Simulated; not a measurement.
CdTe (nearly rock salt, I4/mmm) at seven volumes, DFT-r²SCAN+D4 with PAW potentials, shape and atoms relaxed at each. One row is withheld.

```csv
V (Å³/atom),P (GPa)
25.221,6.56
26.053,3.98
26.884,1.82
27.715,0.00
28.547,?
29.378,-2.81
30.210,-3.89
```

Q: Fit the shown pressures and predict the withheld one.

A: P = (3/2)B₀(x^(7/2) − x^(5/2))[1 + (3/4)(B′ − 4)(x − 1)] with x = (V₀/V)^(2/3). Least squares on the six rows gives V₀ = 27.716 Å³/atom, B₀ = 55.5 GPa, B′ = 4.79. At V = 28.547, x = 0.9805 and P = -1.53 GPa. The run itself gave -1.53 GPa.

The start of the workflow was typed in or built on a structure type; the Crystallography Open Database files this formula in space group No. 225, but the cells were not matched. It is not the phase usual at ambient conditions (space group No. 216). The cell lies within 0.08 Å of space group Fm-3m (rock salt), so the lower symmetry may be a remainder of the relaxation. Symmetry was held in the r²SCAN+D4 relaxation; its stability against distortions is not shown here. Scalar-relativistic: spin–orbit coupling is off unless named, which matters more the heavier the elements.

Potentials: the later of the program's two PAW sets.
